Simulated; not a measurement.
Task: VS (NiAs type, P6_3/mmc) is relaxed with LDA in a plane-wave PAW code. What lattice parameters of the conventional cell result?

Result: a = 3.095 Å, c = 6.012 Å.

Task: Is it a metal or does it have a gap at this level?

Result: No gap at this level.

The first step of the workflow began from a Materials Project structure, measured or hypothetical; the Crystallography Open Database files this formula in space group No. 194, but the cells were not matched. Its standing as an ambient phase is unchecked. The cell was relaxed with LDA under the symmetry of its start; whether a distortion lowers the energy is not shown. No spin polarisation was allowed.

Potentials: the later of the program's two PAW sets.
